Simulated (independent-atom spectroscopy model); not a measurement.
**X-ray reflectivity of Nb / AlN / GaN**

Model calculation of the specular X-ray reflectivity by Parratt recursion with Névot-Croce roughness and Henke factors; no beam divergence or background; θ is the grazing angle of incidence, not 2θ. Photon energy 8047.8 eV; layers from the top.

```
layer  density (g/cm³)  thickness (nm)  roughness of its top (nm)
   Nb              8.5            38.8                       0.55
  AlN             2.83            10.8                       0.65
  GaN             6.15       substrate                       0.32
```

(θ (°), log₁₀ R): (0.070, -0.01), (0.090, -0.01), (0.110, -0.02), (0.130, -0.02), (0.150, -0.02), (0.170, -0.03), (0.190, -0.03), (0.210, -0.03), (0.230, -0.04), (0.250, -0.04), (0.270, -0.05), (0.290, -0.06), (0.310, -0.07), (0.330, -0.08), (0.350, -0.10), (0.370, -0.14), (0.390, -0.23), (0.410, -0.53), (0.430, -0.65), (0.450, -1.01), (0.470, -1.09), (0.490, -1.08), (0.510, -1.29), (0.530, -1.72), (0.550, -1.46), (0.570, -1.33), (0.590, -1.68), (0.610, -2.45), (0.630, -1.70), (0.650, -1.55), (0.670, -1.90), (0.690, -2.92), (0.710, -2.11), (0.730, -1.87), (0.750, -2.07), (0.770, -2.65), (0.790, -2.66), (0.810, -2.38), (0.830, -2.39), (0.850, -2.49)

The reflectivity stays below one half from 0.41° on. Away from its ends the grid shows 4 minima deeper than 0.02 in log₁₀ R, and log₁₀ R is -2.5 at 0.85°.
